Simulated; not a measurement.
PtW:
```
PtW
1.0
    2.71372     0.00000     0.00000
    0.00000     2.71372     0.00000
    0.00000     0.00000     4.10004
Pt W
1 1
Direct
  0.00000   0.00000   0.00000
  0.50000   0.50000   0.50000
```

Relaxed with PBEsol. Special points in fractions of this cell's reciprocal vectors: Γ (0.000, 0.000, 0.000); X (0.000, 0.500, 0.000); M (0.500, 0.500, 0.000); Z (0.000, 0.000, 0.500); R (0.000, 0.500, 0.500); A (0.500, 0.500, 0.500).

Task: List the band energies nearest the Fermi level at these points for PBEsol with spin–orbit coupling (plane waves, PAW).

Result: In eV from the Fermi level; about four levels below and three above (degenerate sets whole), none deeper than 8.9 eV; points with the same levels are listed once.

| k | below | above |
|---|---|---|
| Γ | -1.50 -1.50 -0.98 -0.98 | 0.65 0.65 2.99 2.99 |
| X | -2.97 -2.97 -2.43 -2.43 | 0.32 0.32 1.66 1.66 |
| M | -6.87 -6.87 -0.14 -0.14 | 0.08 0.08 1.63 1.63 |
| Z | -1.64 -1.64 -1.37 -1.37 | 1.05 1.05 1.41 1.41 |
| R | -1.15 -1.15 -0.44 -0.44 | 0.32 0.32 1.81 1.81 |
| A | -3.14 -3.14 -0.03 -0.03 | 0.64 0.64 6.25 6.25 |

Space group P4/mmm (L1₀ or tetragonal B2). The start of the workflow was typed in or built on a structure type; neither database checked (COD, Materials Project) lists it. Its standing as an ambient phase is unchecked. Symmetry was held in the PBEsol relaxation; its stability against distortions is not shown here. No spin polarisation was allowed.

Potentials: the later of the program's two PAW sets.
